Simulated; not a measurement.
Cr₂C: competing structures

Computed with DFT PBE, scalar-relativistic, plane waves, PAW. Settings: cutoff 420 eV, Γ-centred meshes spaced at most about 0.3 Å⁻¹, and about 0.25 Å⁻¹ or finer for metals (2π included), Gaussian smearing. No spin polarisation.

Formation energies are uncorrected and refer to the elements' standard structures at the same level.

All energies are static (0 K, no zero-point motion). The comparison covers the computed candidates alone. A magnetic state wasn't ruled out in cells without spin, among them P-3m1, P4_2/mnm, I4/mmm, Fd-3m. The reference form of C is held partly by dispersion forces, which this level lacks.

Invented guesses and database cells were relaxed alike, and ends that match in structure were merged. ΔE counts from the first row. Coordination counts C atoms around Cr (those within 1.25 times the shortest such distance or 1.15 times the sum of covalent radii; the shortest distance is added where it is long for a bond). The ends were matched against large subsets of the Crystallography Open Database and the Materials Project, so a missing match doesn't prove that a structure is unreported.

```
#                    reached from                  type and space group  atoms  Å³/atom     coordination  ΔE (meV/atom)  gap on mesh (eV)       in databases
1        a Materials Project cell  anti-cadmium iodide, P-3m1 (No. 164)      3      9.8             Cr 3              0              0.00  Materials Project
2          rutile type (P4_2/mnm)       anti-rutile, P4_2/mnm (No. 136)      6     10.1             Cr 3             57              0.00           no match
3      MoSi2 (C11b) type (I4/mmm)                      I4/mmm (No. 139)      3      9.3             Cr 4            359              0.00           no match
4  cubic Laves (C15) type (Fd-3m)    cubic Laves (C15), Fd-3m (No. 227)      6     10.8  Cr 6 from 2.6 Å           1909              0.00           no match
```

The lowest: Space group P-3m1 (No. 164), trigonal, a = 2.827 Å, c = 4.258 Å. Cr has 3 C at 1.95 Å and 12 Cr at 2.67–2.83 Å; C is surrounded by 6 Cr at 1.95 Å. Its energy over the elements is −0.06 eV/atom. Whether it is stable depends on the other phases of the system, which aren't compared here. Materials Project cells can be hypothetical, and an observed structure of this formula, if there is one, may be missing.

```yaml
crystal:
  lattice:
    - [2.82747, 0.00000, 0.00000]
    - [-1.41374, 2.44866, 0.00000]
    - [0.00000, 0.00000, 4.25838]
  atoms:
    - { symbol: Cr, position: [0.66667, 0.33333, 0.24813] }
    - { symbol: Cr, position: [0.33333, 0.66667, 0.75187] }
    - { symbol: C, position: [0.00000, 0.00000, 0.50000] }
```

The second: Space group P4_2/mnm (No. 136), tetragonal, a = 4.640 Å, c = 2.823 Å. Cr is surrounded by 3 C at 1.94–1.95 Å and 11 Cr at 2.65–2.82 Å; C is surrounded by 6 Cr at 1.94–1.95 Å. Counting C atoms around Cr, the first and the second both have Cr 3. Shaken at random and relaxed again, row 3 came back. Cells without such a test can be saddle points. Some types were kept out of the candidates beforehand, so the set may lack a known form.
